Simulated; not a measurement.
TiP:
```xyz
2
Lattice="3.0385 0.0000 0.0000 0.0000 3.0385 0.0000 0.0000 0.0000 3.0385" Properties=species:S:1:pos:R:3 pbc="T T T"
Ti     0.0000     0.0000     0.0000
P      1.5193     1.5193     1.5193
```

Relaxed with PBEsol. Special points in fractions of this cell's reciprocal vectors: Γ (0.000, 0.000, 0.000); X (0.000, 0.500, 0.000); M (0.500, 0.500, 0.000); R (0.500, 0.500, 0.500).

**Question.** List the band energies nearest the Fermi level at these points for the unnamed program at the PBEsol level (PAW).

**Answer.** In eV from the Fermi level; about four levels below and three above (degenerate sets whole), none deeper than 8.9 eV; points with the same levels are listed once.

```json
[
 {"k": "Γ", "below": "-1.61 -1.61", "above": "0.83 0.83 0.83"},
 {"k": "X", "below": "-7.01 -1.09 -1.09 -0.47", "above": "2.51 3.34 6.08 6.08"},
 {"k": "M", "below": "-4.45 -4.45 -1.47", "above": "0.83 0.83 2.93"},
 {"k": "R", "below": "-7.18 -5.26 -5.26 -5.26", "above": "3.29 3.29 3.29"}
]
```

Space group Pm-3m (CsCl type). A made-up cell: these elements were put on the sites of a structure type; neither database checked (COD, Materials Project) lists it. COD files the formula under space group No. 194. Whether it is the stable phase at ambient conditions was not checked. Symmetry was held in the PBEsol relaxation. At this level the phase is mechanically unstable. No spin polarisation was allowed.

Potentials: the earlier of the program's two PAW sets. The files were generated under PBE; for other functionals the program regenerates the frozen cores, and for LDA and PBEsol the local potential too.
